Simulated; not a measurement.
GdRh:
```
GdRh
1.0
    3.44761     0.00000     0.00000
    0.00000     3.44761     0.00000
    0.00000     0.00000     3.44761
Gd Rh
1 1
Direct
  0.00000   0.00000   0.00000
  0.50000   0.50000   0.50000
```
Starting moments (μB, in the order of the atoms Gd Rh): 7.3 -0.4.

This is the r²SCAN-relaxed structure.

Problem. All from plane-wave PAW r²SCAN, unless another level is named. Estimate the formation energy from the elements (no fitted shifts).

Solution. -774 meV/atom.

Problem. Give the density of states at the Fermi level.

Solution. 0.34 states/eV per atom (mean over ±0.08 eV).

Space group Pm-3m (CsCl type). The workflow started from an entry of the Crystallography Open Database (COD). Its standing as an ambient phase is unchecked. The r²SCAN relaxation kept the symmetry of its start; whether a distortion lowers the energy is not shown. Magnetic state: ferromagnetic, the only order run, not a proven ground state. Caveat: open 4f shells can settle in a state that is not the lowest. Other orbital occupations within this spin state were not tried. No Hubbard U is applied. The references are the lowest solids computed at this level, not always the standard phases. Spin–orbit coupling is left out wherever it is not named.

Potentials: the later of the program's two PAW sets.
